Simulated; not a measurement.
The relaxed structure here is a generated cell of Ge: the first start was made by placing the elements on the sites of a structure type, and the end was not matched to a known phase here, so it may be hypothetical. Known forms of Ge include space group No. 227.

The end point of a relaxation of Ge. Calculation: r2SCAN (plane waves to 500 eV, PAW, scalar-relativistic).

```
CELL_PARAMETERS angstrom
      2.68105     0.00000     0.00000
      0.00000     2.68105     0.00000
      0.00000     0.00000     2.68105
ATOMIC_POSITIONS crystal
  Ge 0.00000 0.00000 0.00000
```

Question: Determine the symmetry and give the standard cell with its independent sites.

Answer: Space group Pm-3m (No. 221); a = b = c = 2.681 Å, α = β = γ = 90.00°

```json
[
 {"atom": "Ge", "site": "1a", "symmetry": "m-3m", "x": "0.0000", "y": "0.0000", "z": "0.0000"}
]
```

This is the simple cubic type.

Question: Give the shortest distances between elements (the closest pairs, up to four, under 3.6 Å).

Answer: Ge–Ge 2.68 Å.

```yaml
volume_per_atom: 19.27 Å³
band_gap: zero (metallic)
Density of states at the Fermi level: about 0.49 states/eV/atom (0.05 eV Fermi–Dirac broadening, 17×17×17 k-mesh)
```

No spin polarisation in the result.

The run could not lose the symmetry of its start: the end is stationary, and may be a saddle point rather than a minimum.
